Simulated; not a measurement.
Rb$_{2}$PdF$_{6}$:
```cif
data_F24Pd4Rb8
_chemical_formula_sum 'Rb8 Pd4 F24'
_space_group_name_H-M_alt 'Fm-3m'
_space_group_IT_number 225
_space_group_name_Hall '-F 4 2 3'
_cell_length_a 8.23630
_cell_length_b 8.23630
_cell_length_c 8.23630
_cell_angle_alpha 90.000
_cell_angle_beta 90.000
_cell_angle_gamma 90.000
loop_
_atom_site_label
_atom_site_type_symbol
_atom_site_symmetry_multiplicity
_atom_site_Wyckoff_symbol
_atom_site_fract_x
_atom_site_fract_y
_atom_site_fract_z
_atom_site_occupancy
Rb1 Rb 8 c 0.25000 0.25000 0.25000 1
Pd1 Pd 4 a 0.00000 0.00000 0.00000 1
F1 F 24 e 0.00000 0.00000 0.23039 1
```
(The calculation used a cell of 9 atoms; values per cell refer to that cell.)

Relaxed with LDA.

Decompose the optical modes at the zone centre into irreducible representations, and say which are infrared and Raman allowed.

Point group m-3m: Γ_opt = A1g + Eg + T1g + 3T1u + 2T2g + T2u. Infrared: T1u. Raman: A1g, Eg, T2g.

Assign frequencies (DFPT, LDA in a plane-wave PAW code; without the LO–TO term).

T1g 88, T2g 88, T1u 102, T2g 222, T2u 240, T1u 285, Eg 555, A1g 571, T1u 617 cm⁻¹.

The first step of the workflow began from a Materials Project structure, measured or hypothetical; the Crystallography Open Database files this formula in space group No. 225, but the cells were not matched. Whether it is the stable phase at ambient conditions was not checked. The cell was relaxed with LDA under the symmetry of its start; phonons on a q-mesh show no instability. No spin polarisation was allowed.

Potentials: the later of the program's two PAW sets.
